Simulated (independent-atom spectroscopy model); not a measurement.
Model calculation of the refractive index n = 1 − δ + i β from Henke atomic scattering factors, independent atoms; the tables cover 30 eV to 30 keV.

The intended calculation: K₂DyPCO₇, density 3.152 g/cm³, photon energy 2984.3 eV.

**Question.** The run returned δ = 6.464e-06 and β = 8.087e-07. What was wrong with the input?

**Answer.** The density was typed ten times too small, and δ and β scale with it. The sound input gives δ = 6.464e-05 and β = 8.087e-06. The typed input was:

```yaml
formula: K2DyPCO7
density: 0.3152   # g/cm3
photon_energy: 2984.3   # eV
```
